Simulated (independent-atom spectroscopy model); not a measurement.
# Microprobe k-ratios of HoBi₂BrO₄

Material: HoBi₂BrO₄, density 8.825 g/cm³ (from a cell in the Crystallography Open Database). Simulated microprobe data: single-scattering Monte Carlo (8000 tracks, Dirac elastic cross sections, Joy-Luo stopping), k-ratios against notional pure-element standards, absorption on the way out, no fluorescence or Coster-Kronig feeding. H to Be give no line. Absorption of lines under 1 keV comes from tables that are poor there, so their k-ratios are uncertain by tens of per cent; lines near an edge of the matrix are ill-defined too.

Beam 15 keV at normal incidence, take-off angle 40°.

```
 line  mass share (%)  k-ratio  k / mass fraction  escaping fraction  mean depth (nm)
Ho Lα            22.7    0.213               0.94               0.95              150
Bi Mα            57.5    0.479               0.83               0.72              200
Br Lα            11.0   0.0768               0.70               0.49              210
 O Kα             8.8   0.0363               0.41               0.19              230
```

Run: 0.71 s of CPU time on 1 thread of Intel(R) Xeon(R) Processor @ 2.60GHz (shared host), peak memory 0.87 GiB. The time includes the standards where they had not yet been cached.
